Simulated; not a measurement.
TiB2:
```cif
data_B2Ti
_chemical_formula_sum 'Ti1 B2'
_space_group_name_H-M_alt 'P6/mmm'
_space_group_IT_number 191
_space_group_name_Hall '-P 6 2'
_cell_length_a 3.01688
_cell_length_b 3.01688
_cell_length_c 3.18574
_cell_angle_alpha 90.000
_cell_angle_beta 90.000
_cell_angle_gamma 120.000
loop_
_atom_site_label
_atom_site_type_symbol
_atom_site_symmetry_multiplicity
_atom_site_Wyckoff_symbol
_atom_site_fract_x
_atom_site_fract_y
_atom_site_fract_z
_atom_site_occupancy
Ti1 Ti 1 a 0.00000 0.00000 0.00000 1
B1 B 2 d 0.33333 0.66667 0.50000 1
```

Relaxed at zero pressure with DFT-PBEsol with PAW potentials.

Problem. The volume is lowered by 9 % and shape and atoms relax at that volume. What pressure results, and how do the axes share the change?

Solution. 29.8 GPa; a -2.7 %, b -2.7 %, c -3.8 %; the energy rises by 65 meV/atom.

Problem. Give the new structure.

Solution. 
Space group P6/mmm (No. 191); a = b = 2.935 Å, c = 3.064 Å, α = β = 90.00°, γ = 120.00°

```csv
atom,site,symmetry,x,y,z
Ti,1a,6/mmm,0.0000,0.0000,0.0000
B,2d,-6m2,0.3333,0.6667,0.5000
```

The phase is kept; no other phase was compared at this pressure.

The PBEsol relaxation kept the symmetry of its start. No spin polarisation was allowed.

Potentials: the earlier of the program's two PAW sets. The files were generated under PBE; for other functionals the program regenerates the frozen cores, and for LDA and PBEsol the local potential too.
